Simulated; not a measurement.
**Structures of TiSb3: which is lowest?**

Plane-wave DFT with scalar-relativistic PAW potentials, cutoff 420 eV, Γ-centred meshes chosen by cell and gap, Gaussian smearing with energies taken to zero width. Every cell was relaxed (cell and atoms) in a run of its own, within the symmetry of its start. Functional: PBE.

Relaxed structures (starts from databases or built by putting these elements on another compound's sites):
A. I4/mmm, 4 atoms in the computed cell, a = 4.385 Å, c = 10.029 Å; sites (symmetry × multiplicity) Ti 4/mmm × 2, Sb -4m2 × 4 + 4/mmm × 2; start: built
B. Fm-3m, 4 atoms in the computed cell, a = 7.277 Å; sites (symmetry × multiplicity) Ti m-3m × 4, Sb -43m × 8 + m-3m × 4; start: built
C. P6_3/mmc, 8 atoms in the computed cell, a = 4.954 Å, c = 9.343 Å; sites (symmetry × multiplicity) Ti -6m2 × 2, Sb -6m2 × 2 + 3m. × 4; start: built

Q: Rank them by energy. Could pressure change the order?

A:
```csv
structure,group,E − E(lowest) (meV/atom),V (Å³/atom),gap on mesh (eV)
C,P6_3/mmc,0.0,24.82,0.00
A,I4/mmm,183,24.11,0.00
B,Fm-3m,284,24.09,0.00
```

C is lowest, 183 meV/atom under A. The two lowest differ in volume by under 3 %, too little for a first-order estimate of what pressure does to that pair (other pairs aren't weighed here); with rigid cells even 3 % in favour of the higher one would need about 39 GPa. Other structures may lie lower than all of these, and vibrations aren't counted.

Spin-orbit coupling is left out, which matters for the bands of heavy elements.

Cost: 3 timed runs behind this (PBE cell relaxation; inputs of 4 to 8 atoms) needed 45 s to 2.4 min of wall time each, on one thread of various Arm Neoverse and Intel Xeon processors. Launch command: `dft run input.yaml --threads 1 --pin off --max-ram 2560MiB --backend cpu --events-out ev --progress --plain --runs-dir out`. The hosts were shared, and the program was a development build.
